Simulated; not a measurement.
A relaxed structure of InSb. Space group Fm-3m (No. 225), rock salt type. Level of theory: r2SCAN (plane waves to 500 eV, PAW, scalar-relativistic).

```xyz
2
Lattice="0.0000 3.0443 3.0443 3.0443 0.0000 3.0443 3.0443 3.0443 0.0000" Properties=species:S:1:pos:R:3 pbc="T T T"
In     3.0443     3.0443     3.0443
Sb     0.0000     0.0000     0.0000
```

```json
{
 "volume_per_atom": "28.21 Å³",
 "density": "6.96 g/cm³",
 "band_gap": "zero (metallic)",
 "Density of states at the Fermi level": "about 0.69 states/eV/atom (0.05 eV Fermi–Dirac broadening, 13×13×13 k-mesh)",
 "shortest_distances": "In–Sb 3.04 Å",
 "k-mesh": "13×13×13"
}
```

Band energies at high-symmetry points (eV from the Fermi level; labels of this space group; no spin-orbit coupling), from −5 eV up to 2.4 eV:

```
point                 energies
-----  -----------------------
Γ       -0.11 -0.11 -0.11 0.10
X      -4.71 -3.27 -2.30 -2.30
U            -4.20 -1.65 -0.32
K            -4.20 -1.65 -0.32
L                    0.32 0.32
W             -3.74 -3.74 2.14
```

No spin polarisation in the result.

The run could not lose the symmetry of its start.

All atoms sit on sites fixed by symmetry, so only the cell could relax.

The first start was generated by a random draw of sites in a space group. Materials Project lists a structure of InSb in the same space group, Fm-3m (No. 225); the sites were not compared with it, nor with measured phases. Known forms of InSb include space group No. 216.
